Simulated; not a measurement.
Given:

AlP:
Space group F-43m (No. 216); a = b = c = 5.434 Å, α = β = γ = 90.00°

```tsv
atom	site	symmetry	x	y	z
P	4c	-43m	0.2500	0.2500	0.2500
Al	4a	-43m	0.0000	0.0000	0.0000
```
(The calculation used a cell of 2 atoms; values per cell refer to that cell.)

This is the LDA-relaxed structure.

Problem. All from DFT-LDA with PAW potentials, unless another level is named. Predict the largest static χ(2) component.

Solution. 43 pm/V.

Problem. Predict the electronic dielectric constant ε∞ (DFPT).

Solution. 8.33.

Problem. And the Born charges (a third of the trace)?

Solution. P -2.22, Al +2.22 e.

Problem. Next, the static dielectric constant ε0 (ions relaxed, cell fixed)?

Solution. 10.5.

The LDA relaxation kept the symmetry of its start; phonons on a q-mesh show no instability.

Potentials: the later of the program's two PAW sets.
